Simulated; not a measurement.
At a bond pad, solder joint or contact a metal film reacts with Al. The energy released drives the reaction, and the change of volume leaves voids or stress.

The yardstick is NiAl. A metal film 200 nm thick converts fully to the phase named, taking solid Al as needed.

Where the numbers come from: volume per atom: PBEsol, relaxed cell; metal volume, Al volume: PBEsol, the element in its room-temperature structure; ΔH_f: PBEsol, 0 K, against the elements in the same set-up, no fitted corrections.

Whether these are the forms stable at ambient conditions was not checked: ZrAl3 (I4/mmm, tI16). Magnetic states: FeAl ferromagnetic, the lowest of the collinear orders tried. Run without spin polarisation: NiAl. Spin–orbit coupling is left out unless named. No other phase of the formula is at hand at the same level beside ZrAl3 (I4/mmm, tI16). ΔH_f counts from the lowest computed solid of each element: Al (Fm-3m), Au (Fm-3m), Fe (Im-3m, ferromagnetic), Ni (Fm-3m, ferromagnetic), Zr (P6/mmm, the ω phase, which PBEsol puts slightly below the room-temperature hcp form).

Model: product = film × (1 + y) × V/V(metal); Al consumed = film × y × V(Al)/V(metal); volume change = (1 + y)V/(V(metal) + yV(Al)) − 1; energy per metal atom = ΔH_f × (1 + y).

| crystal | Al atoms per metal atom | V (Å³/atom) | V of the metal (Å³/atom) | V of Al (Å³/atom) | ΔH_f (eV/atom) | product thickness (nm) | Al consumed (nm) | volume change (%) | energy per metal atom (eV) |
|---|---|---|---|---|---|---|---|---|---|
| AuAl2 (Fm-3m) | 2.000 | 18.03 | 17.00 | 16.17 | −0.450 | 636 | 380 | 9.6 | −1.35 |
| FeAl (CsCl type) | 1.000 | 11.51 | 10.81 | 16.17 | −0.346 | 426 | 299 | −25.0 | −0.69 |
| NiAl (CsCl type), reference | 1.000 | 11.73 | 10.38 | 16.17 | −0.669 | 452 | 312 | −11.6 | −1.34 |
| ZrAl3 (I4/mmm, tI16) | 3.000 | 17.05 | 22.46 | 16.17 | −0.497 | 607 | 432 | −3.9 | −1.99 |

Task: Check the column «volume change (%)» against the rules: one row is wrong. Find and correct it.

Result: The row of FeAl shows −25.0. From its own inputs, volume change: 100 × ((1 + 1.000) × 11.51/(10.81 + 1.000 × 16.17) − 1) = −14.7 %. The other rows agree with the rules.

With the correction: By volume change (least shrinkage first): AuAl2 (9.6 ± 1.2), ZrAl3 (I4/mmm, tI16) (−3.9 ± 1.1), NiAl (−11.6 ± 1.0), FeAl (−14.7 ± 0.97). The ± follows from allowances picked for this note (volume per atom 1 %, metal volume 1 %, 0.3 percentage points on the figure itself), carried to first order and added in quadrature; ≈ joins neighbours closer than their two ± added in quadrature.

With Al in excess the reaction goes on to the richest stable phase, which need not be among the rows; which phase grows first, and how fast, is kinetic. Phases over 50 meV/atom above the lowest one at hand were not drawn (by r²SCAN where it compared them, else by the largest value; a layered or molecular lowest phase counts only with a dispersion term); other phases could lie lower still. Rows were sampled with a lean to familiar crystals, related or not, whatever their agreement with measurement; tables with many equal figures were not kept. Limits of the draw: ΔH_f under −0.02 eV/atom; for ΔH_f, runs without a dispersion term and no Mn. As a rule kept out of such tables: 4f compounds, open-shell compounds run without a Hubbard term, cells found unstable in the tests at hand, cells close to a higher symmetry, and runs set to a pressure or over 12 % in volume from the crystal's fullest run.
